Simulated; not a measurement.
The relaxed structure here is a generated cell of VSi2: the first start was made by a random draw of sites in a space group, and the end was not matched to a known phase here, so it may be hypothetical.

One stationary structure of VSi2. The numbers are results of r2SCAN (plane waves to 500 eV, PAW, scalar-relativistic), not measurements.

```cif
data_Si2V
_chemical_formula_sum 'Si2 V1'
_space_group_name_H-M_alt 'P 1'
_space_group_IT_number 1
_cell_length_a 3.38876
_cell_length_b 3.38876
_cell_length_c 4.77799
_cell_angle_alpha 90.000
_cell_angle_beta 90.000
_cell_angle_gamma 90.000
loop_
_space_group_symop_operation_xyz
  'x, y, z'
loop_
_atom_site_label
_atom_site_type_symbol
_atom_site_fract_x
_atom_site_fract_y
_atom_site_fract_z
_atom_site_occupancy
Si1 Si 0.50000 0.50000 0.50000 1
Si2 Si 0.50000 0.50000 0.00000 1
V1 V 0.00000 0.00000 0.00000 1
```

Determine the symmetry and give the standard cell with its independent sites.

Space group P4/mmm (No. 123); a = b = 3.3888 Å, c = 4.7780 Å, α = β = γ = 90.00°

```tsv
atom	site	symmetry	x	y	z
Si	1d	4/mmm	0.5000	0.5000	0.5000
Si	1c	4/mmm	0.5000	0.5000	0.0000
V	1a	4/mmm	0.0000	0.0000	0.0000
```

Give the shortest distances between elements (the closest pairs, up to four, under 3.6 Å).

Si–Si 2.39 Å; Si–V 2.40 Å; V–V 3.39 Å.

Volume per atom: 18.29 Å³
Density: 3.24 g/cm³
Band gap: no gap (metallic)
Density of states at the Fermi level: about 0.69 states/eV/atom (0.05 eV Fermi–Dirac broadening, 14×14×10 k-mesh)
Magnetic moment: net 0.54 μB/atom, ferromagnetic

Spin state reached: ferromagnetic (net 0.54 μB/atom), from parallel starting moments; other spin orders were not run from this start.

The run could not lose the symmetry of its start: the end is stationary, and may be a saddle point rather than a minimum.

All atoms sit on sites fixed by symmetry, so only the cell could relax.
